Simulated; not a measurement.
GdTlTe2 in space group R-3m (No. 166; Gd on 3a, Tl on 3b, Te on 6c), PBE (plane waves, PAW), all energies at zero smearing, with the estimated change up to a 700 eV cutoff added, with one set of potentials and settings (totals compare only within such a set). Cell of 4 atoms (1 Gd, 1 Tl, 2 Te): -34740.624 eV.

```json
[
 {"element": "Gd", "reference phase": "P6_3/mmc, 2 atoms in the cell, antiferromagnetic (real Gd is ferromagnetic)", "E (eV/atom)": "-9332.2281"},
 {"element": "Tl", "reference phase": "P6_3/mmc, 2 atoms in the cell", "E (eV/atom)": "-11444.1498"},
 {"element": "Te", "reference phase": "P3_221, 3 atoms in the cell", "E (eV/atom)": "-6979.9590"}
]
```

Formation energy per atom, worked out: (-34740.624 − 1×(-9332.2281) − 1×(-11444.1498) − 2×(-6979.9590))/4 = -1.082 eV/atom (-104 kJ per mol of atoms), at 0 K, without zero-point energy or fitted corrections.

The workflow started from a Materials Project entry (that database holds measured and hypothetical structures alike); the Crystallography Open Database copy checked does not list it. Whether it is the stable phase at ambient conditions was not checked. The PBE relaxation kept the symmetry of its start; its stability against distortions is not shown here. Magnetic state: ferromagnetic, the only collinear order that a cell with one Gd atom allows; antiferromagnetic orders in larger cells were not tried, so this is not a proven ground state. Caveat: open 4f shells can settle in a state that is not the lowest. No Hubbard U is applied. The references are the lowest solids computed at this level, not always the standard phases. Spin–orbit coupling is left out wherever it is not named.

Potentials: the later of the program's two PAW sets.
